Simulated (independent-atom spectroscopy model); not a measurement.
Calculated: specular X-ray reflectivity by Parratt recursion with Névot-Croce roughness and Henke factors; no beam divergence or background; θ is the grazing angle of incidence, not 2θ. Photon energy 8047.8 eV (λ = 1.5406 Å).

Question: A film of Fe lies on GaAs (density 5.32 g/cm³, roughness 0.49 nm). What thickness, density and surface roughness give this curve?

```
θ (°)  log₁₀ R
 0.08    -0.02
 0.11    -0.03
 0.14    -0.05
 0.17    -0.06
  0.2    -0.07
 0.23    -0.09
 0.26    -0.11
 0.29    -0.13
 0.32    -0.18
 0.35    -0.26
 0.38    -0.47
 0.41    -0.75
 0.44    -1.07
 0.47    -1.19
  0.5    -1.40
 0.53    -1.65
 0.56    -1.60
 0.59    -1.85
 0.62    -2.06
 0.65    -1.95
 0.68    -2.13
 0.71    -2.44
 0.74    -2.30
 0.77    -2.33
  0.8    -2.67
 0.83    -2.70
 0.86    -2.56
 0.89    -2.75
 0.92    -3.08
 0.95    -2.89
 0.98    -2.85
 1.01    -3.16
 1.04    -3.33
 1.07    -3.09
  1.1    -3.16
 1.13    -3.54
 1.16    -3.52
 1.19    -3.31
 1.22    -3.47
 1.25    -3.87
```

Answer: The curve was made with thickness 37 nm, density 7.57 g/cm³ and roughness 0.54 nm. In a fit the fringe spacing fixes the thickness, the fringe contrast, and the critical angle where the film's is the higher one, the density, and the decay at high angle the roughness. Three successive clear minima on this grid, from 0.92° to 1.13°, give λ/(2Δsin θ) ≈ 42 nm without a refraction correction.
